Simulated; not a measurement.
In₃F₇ and its competing phases

The calculation used DFT PBE, scalar-relativistic, plane waves, PAW. All cells share a 420 eV cutoff and Γ-centred k meshes spaced at most about 0.3 Å⁻¹ (about 0.25 or finer for metals, 2π included). No spin polarisation.

Energies over the elements count from the elements' standard structures at the same level (F₂ as a molecule), with no fitted energy shifts.

All energies are static (0 K, no zero-point motion). A magnetic state wasn't ruled out in cells without spin, among them In3F7 R-3m.

The competitors are the elements and 1 reference phase of this chemical system (from databases or known types: InF3), relaxed at the same level; other known phases may be missing.

The candidate was reached from: 4-, 6-connected net, bridging atoms on its edges, bridges bent.

```yaml
crystal:
  lattice:
    - [3.15642, 1.82236, 8.77388]
    - [-3.15642, 1.82236, 8.77388]
    - [0.00000, -3.64472, 8.77388]
  atoms:
    - { symbol: In, position: [0.41738, 0.41738, 0.41738] }
    - { symbol: In, position: [0.58262, 0.58262, 0.58262] }
    - { symbol: In, position: [0.00000, 0.00000, 0.00000] }
    - { symbol: F, position: [0.50000, 0.50000, 0.50000] }
    - { symbol: F, position: [0.20504, 0.20504, 0.72912] }
    - { symbol: F, position: [0.72912, 0.20504, 0.20504] }
    - { symbol: F, position: [0.20504, 0.72912, 0.20504] }
    - { symbol: F, position: [0.79496, 0.27088, 0.79496] }
    - { symbol: F, position: [0.27088, 0.79496, 0.79496] }
    - { symbol: F, position: [0.79496, 0.79496, 0.27088] }
```

The lowest competing mixture at this composition:

```csv
phase,space group,source,share of atoms,ΔE_f (eV/atom)
In,-,element,0.0667,-0.0017
InF3,R-3c (No. 167),COD,0.9333,-2.493
```

The lowest database cell of In (-0.0017) lies slightly below the reference, hence the non-zero entry.

Question: What are the hull's energy here, the candidate's formation energy and its margin?

Answer: The hull lies at -2.327 eV/atom, the weighted sum of the last column. The candidate has -2.171 eV/atom, which is 156 meV/atom above it. The candidate matches no cell in the subsets of the Crystallography Open Database and the Materials Project at hand. It is metastable at best. Whether it is a true minimum wasn't tested by phonons.
